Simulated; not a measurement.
Bi2Se3 and its competing phases

Method: DFT PBE, scalar-relativistic, plane waves, PAW. Settings: cutoff 420 eV, Γ-centred meshes spaced at most about 0.3 Å⁻¹, and about 0.25 Å⁻¹ or finer for metals (2π included), Gaussian smearing. No spin polarisation.

Energies over the elements count from the elements' standard structures at the same level, with no fitted energy shifts.

All energies are static (0 K, no zero-point motion). No dispersion correction is applied, so the spacing and binding between layers, chains or molecules are poorly described (P4mm, R-3m), and this can change margins and order among such cells. Spin–orbit coupling, which can matter for Bi, is left out. The reference form of Se is held partly by dispersion forces, which this level lacks.

The competitors are the elements and 7 reference phases of this chemical system (from databases or known types: Bi2Se, Bi2Se3, Bi3Se4, Bi4Se3, Bi8Se9, BiSe, BiSe2), relaxed at the same level; other known phases may be missing.

The candidate was reached from: random cell.

```cif
data_structure
_symmetry_space_group_name_H-M 'P4mm'
_symmetry_Int_Tables_number 99
_cell_length_a 4.0024
_cell_length_b 4.0024
_cell_length_c 9.1863
_cell_angle_alpha 90.000
_cell_angle_beta 90.000
_cell_angle_gamma 90.000
_cell_volume 147.16
loop_
_atom_site_label
_atom_site_type_symbol
_atom_site_symmetry_multiplicity
_atom_site_Wyckoff_symbol
_atom_site_fract_x
_atom_site_fract_y
_atom_site_fract_z
_atom_site_occupancy
Bi1 Bi 1 b 0.50000 0.50000 0.53714 1
Bi2 Bi 1 a 0.00000 0.00000 0.77263 1
Se1 Se 1 a 0.00000 0.00000 0.42896 1
Se2 Se 2 c 0.50000 0.00000 0.03514 1
```

Q: Is it stable, and against what?

A: Not the lowest form: another structure of the same formula lies lower. Its formation energy is 0.056 eV/atom. The lowest competing phase at this composition is this:

| phase | space group | source | share of atoms | ΔE_f (eV/atom) |
| --- | --- | --- | --- | --- |
| Bi2Se3 | R-3m (No. 166) | Materials Project | 1.0000 | -0.392 |

The candidate lies 0.45 eV/atom above this phase. The candidate matches no cell in the subsets of the Crystallography Open Database and the Materials Project at hand. The margin is far too high for a likely synthesis.
